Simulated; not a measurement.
```yaml
crystal:
  lattice:
    - [0.0, 3.3441620458, 3.3441620458]
    - [3.3441620458, 0.0, 3.3441620458]
    - [3.3441620458, 3.3441620458, 0.0]
  atoms:
    - { symbol: Ac, position: [0.5, 0.5, 0.5] }
    - { symbol: P, position: [0.0, 0.0, 0.0] }
basis:
  ecutwfc: 600
  ecutrho_ratio: 5
kpoints:
  mp_grid: { grid: [6, 6, 6] }
hamiltonian:
  xc: pbesol
scf:
  occupations: { method: gaussian, width: 0.05 }
output:
  forces: true
  stress: true
  eigenvalues: true
```

**Question.** What does this input ask for?

**Answer.** It asks for a single-point calculation of AcP with PBEsol (scalar-relativistic), a cutoff of 600 eV (density cutoff 5 times that), a Γ-centred 6×6×6 mesh and Gaussian smearing of 0.05 eV, without spin polarisation. Forces, stress and eigenvalues are wanted.

**Question.** How large is the problem?

**Answer.** 26 valence electrons, 2445 plane waves at Γ, 48 symmetry operations and 16 irreducible k-points; it took 6 SCF iterations in all.

Launched as:
```sh
dft run input.yaml --threads 4 --pin off --max-ram 4096MiB --backend cpu --events-out ev --progress --plain --runs-dir out
```

This is a trial structure made by placing the elements on a prototype's sites, so it needn't be the stable form.

Cost: the PBEsol single point behind this (2 atoms in its input) needed 1.6 s on 4 threads (processor not recorded). The program was a development build.
